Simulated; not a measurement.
A starting guess for Al:

```xyz
6
Lattice="0.0000 3.6717 3.6717 3.6717 0.0000 3.6717 3.6717 3.6717 0.0000" Properties=species:S:1:pos:R:3 pbc="T T T"
Al     5.5076     5.5076     5.5076
Al     3.6717     3.6717     3.6717
Al     2.7538     0.9179     2.7538
Al     0.9179     0.9179     0.9179
Al     0.9179     2.7538     2.7538
Al     2.7538     2.7538     0.9179
```

Q: What pressure does PBE in a plane-wave PAW code find here?

A: 4.3 GPa.

Q: Cell and atoms are relaxed under the start's symmetry. What changes?

A: The volume grows by 6.0 % and the energy changes by -13 meV/atom; space group Fd-3m. Structure at the end of this first relaxation, on a coarse k-mesh:
```xyz
6
Lattice="0.0000 3.7441 3.7441 3.7441 0.0000 3.7441 3.7441 3.7441 0.0000" Properties=species:S:1:pos:R:3 pbc="T T T"
Al     5.6162     5.6162     5.6162
Al     3.7441     3.7441     3.7441
Al     2.8081     0.9360     2.8081
Al     0.9360     0.9360     0.9360
Al     0.9360     2.8081     2.8081
Al     2.8081     2.8081     0.9360
```

The start of the workflow was typed in or built on a structure type; neither database checked (COD, Materials Project) lists it. It is not the phase usual at ambient conditions (space group No. 225). The PBE relaxation kept the symmetry of its start; whether a distortion lowers the energy is not shown.

Potentials: the earlier of the program's two PAW sets.
